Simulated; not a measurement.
Data:

Starting cell, Ca₃BiN (anti-perovskite):

```yaml
crystal:
  lattice:
    - [4.88522, 0.00000, 0.00000]
    - [0.00000, 4.88522, 0.00000]
    - [0.00000, 0.00000, 4.88522]
  atoms:
    - { symbol: Ca, position: [0.50000, 0.00000, 0.50000] }
    - { symbol: Ca, position: [0.00000, 0.50000, 0.50000] }
    - { symbol: Ca, position: [0.50000, 0.50000, 0.00000] }
    - { symbol: Bi, position: [0.00000, 0.00000, 0.00000] }
    - { symbol: N, position: [0.50000, 0.50000, 0.50000] }
```

In each cell atom 5 (N, nearest neighbour Ca at 2.443 Å; its periodic images, 4.9 Å or more away, move with it) moves by s·(0.577, 0.577, 0.577) (along Cartesian [111]), the rest being held.

The numbers are results of r2SCAN (plane waves to 500 eV, PAW, scalar-relativistic), not measurements. k mesh 6×6×6 (Γ-centred), Fermi-Dirac smearing 0.05 eV. E stands for the smeared free energy. Ca3BiN was relaxed with its symmetry unable to fall. Spin-orbit coupling is left out, though Bi is heavy. The zero of ΔE is the undisplaced structure.

The scan covers s from -0.240 to 0.240 Å in 11 points.

**Question.** Is this a single well or a double well?

**Answer.** A single well with its minimum at or next to zero displacement.

**Question.** Is the energy the same for equal positive and negative displacements?

**Answer.** Even: the same for both signs. With its periodic images moving along, the atom's site symmetry in this cell is m-3m.

**Question.** What is the force constant k = d²E/ds² of this move at s = 0?

**Answer.** 4.50 eV/Å².

(A displaced cell: forces are minus the slopes of the energy, force constants its curvatures, and phonons follow from these.)
